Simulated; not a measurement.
Level: PBE, no spin polarisation; 420 eV; 9×9×9 Γ-centred mesh; gaussian occupations (width 0.1036 eV); the program, fixed geometry.

Computed maps in the lattice plane spanned by a (left to right, 4.07 Å, 12 points from zero) and b (bottom to top, 4.07 Å, 12 points from zero), 90° apart, at height 0.500 along c. The fields are smooth PAW ones with compensation charges, not the true ones near nuclei.

Valence density. Digits on a logarithmic scale: 0 up to 0.03 e/Å³, each further digit a factor of 1.6, 9 from 1.3 e/Å³ up:
```
569996544444
599999544444
699999644444
599999544444
569996544444
455655455655
544444569996
544444599999
644444699999
544444599999
544444569996
455655455655
```

Q: The cell is CsNi$_{2}$Se$_{2}$. Which atoms lie within 0.2 Å of this plane, and where (fractions of a and b)?

A: Ni at (0.75, 0.25), Ni at (0.25, 0.75). The whole cell:
```
Se Cs Ni
1.0
     0.00000    4.07277    0.00000
     4.07277    0.00000    0.00000
     2.03638    2.03638   -7.01207
Se Cs Ni
2 1 2
Direct
  0.36000 0.36000 0.28000
  0.64000 0.64000 0.72000
  0.00000 0.00000 0.00000
  0.75000 0.25000 0.50000
  0.25000 0.75000 0.50000
```

Origin: a known structure type with other elements, at an estimated volume, so it need not be a known compound. Caveats: no spin polarisation, so a magnetic state may lie lower; atoms or cell far from equilibrium.

The run behind this (5 atoms in its input) took 69 s of wall time on one thread (processor not recorded). The program was a development build.
